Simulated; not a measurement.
## GeSe3: balancing the decomposition

Computed with an electronic-structure code, DFT PBE, scalar-relativistic, plane waves, PAW. Settings: cutoff 420 eV, Γ-centred meshes spaced at most about 0.3 Å⁻¹, and about 0.25 Å⁻¹ or finer for metals (2π included), Gaussian smearing. No spin polarisation.

The zero of energy is the elements' standard structures at the same level; no fitted shifts are applied.

Temperature and zero-point effects are left out. Weakly bound directions are ill-defined at this level, which has no dispersion term (Ge4Se9 Pca2_1). The reference form of Se is held partly by dispersion forces, which this level lacks.

A trial structure of GeSe3 (reached from: 6-connected net, bridging atoms on its edges; relaxed: space group P6_3/mmc (No. 194), a = 8.445 Å, c = 9.666 Å) has a formation energy of 0.105 eV/atom. It holds Se–Se pairs (shortest 2.38 Å). At its composition the lowest mixture among the elements and 3 reference phases computed alike (others may be missing) consists of these:

```tsv
phase	source	ΔE_f (eV/atom)
Se (solid)	element	0.000
Ge4Se9 (Pca2_1)	Materials Project	-0.255
```

Problem. Write the balanced decomposition and find its energy per atom, per formula unit and per mole of formula units.

Solution. Balancing Ge and Se gives 4 GeSe3 → 3 Se + Ge4Se9. The left side holds 16 atoms, and the products take 3/16 (Se) and 13/16 (Ge4Se9) of them. The mixture therefore lies at 3/16 × (0.000) + 13/16 × (-0.255) = -0.207 eV/atom. The reaction energy is -0.207 − (0.105) = -0.312 eV/atom. Times 4 atoms that is -1.248 eV per GeSe3, and times 96.485 it is -120 kJ per mole of GeSe3. Decomposition is downhill, so the trial structure is unstable against this mixture.
